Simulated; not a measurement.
Notes on a calculation: CuAu-type RaNi

Level of theory: DFT, r²SCAN, scalar-relativistic, collinear spin; plane waves to 600 eV with PAW datasets, 8×8×4 k-mesh, Gaussian smearing of 0.05 eV. The datasets are the program's generated set soft_2.

The start was a prototype's sites filled with these elements, not a measured cell.

Starting cell:

```
Ra Ni
1.0
     3.84285    0.00000    0.00000
     0.00000    3.84285    0.00000
     0.00000    0.00000    5.03688
Ra Ni
1 1
Direct
  0.00000 0.00000 0.00000
  0.50000 0.50000 0.50000
```

Starting moments (μB, in the order of the atoms): 0.0, 0.8.

The runs in order:

```csv
run,level,k-mesh,kind,V (Å³/atom),P (GPa),E − E(final) (meV/atom),gap on the mesh (eV),largest moment (μB)
1,PBE,6×6×4,fixed cell,37.19,-3.8,–,metal,0.48
2,PBE,6×6×4,"shape and atoms relaxed, volume fixed",37.19,-3.9,–,metal,0.35
3,PBE,6×6×4,"shape and atoms relaxed, volume fixed",36.23,-3.6,–,metal,0.32
4,PBE,6×6×4,"shape and atoms relaxed, volume fixed",34.42,-3.0,–,metal,0.28
5,PBE,6×6×4,"shape and atoms relaxed, volume fixed",32.70,-2.2,–,metal,0.27
6,PBE,6×6×4,"shape and atoms relaxed, volume fixed",31.07,-1.2,–,metal,0.24
7,r²SCAN,8×8×8,"shape and atoms relaxed, volume fixed",31.07,-1.4,5.9,metal,0.46
8,r²SCAN,8×8×8,"shape and atoms relaxed, volume fixed",30.77,-1.2,3.5,metal,0.46
9,r²SCAN,8×8×4,"shape and atoms relaxed, volume fixed, new magnetic order",30.77,-1.1,0.0,metal,0.54
```

At this volume the pressure is -1.1 GPa; it isn't quite the equilibrium of this level of theory.

The final structure (symmetry read at 0.01 Å). Symmetry: P4/mmm, No. 123, tetragonal system. Conventional cell: a = 3.924 Å, b = 3.924 Å, c = 3.997 Å, α = 90.00°, β = 90.00°, γ = 90.00°. Around Ra (site symmetry 4/mmm) lie 8 Ni at 3.42 Å and 4 Ra at 3.92 Å. Ni (site symmetry 4/mmm) is surrounded by 8 Ra at 3.42 Å and 4 Ni at 3.92 Å. (Neighbours are counted to 15 % beyond the shortest distance.)

Among 6 magnetic starts the lowest energy, to 0.5 meV/atom, came from: antiferromagnetic, doubled cell, propagation vector (0, 0, 1/2). The next state (antiferromagnetic, doubled cell, propagation vector (0, 1/2, 0)) lies 2.2 meV/atom higher. At the final geometry the gap, band path included, is zero (metallic) and the site spin moments are Ni 0.54, -0.54 μB. The runs in the table took roughly 15 core-minutes.

Spin–orbit coupling, which matters for such heavy elements, is left out. The run wasn't fully tested for a lower electronic state. Site moments are of spin, integrated over atomic spheres.
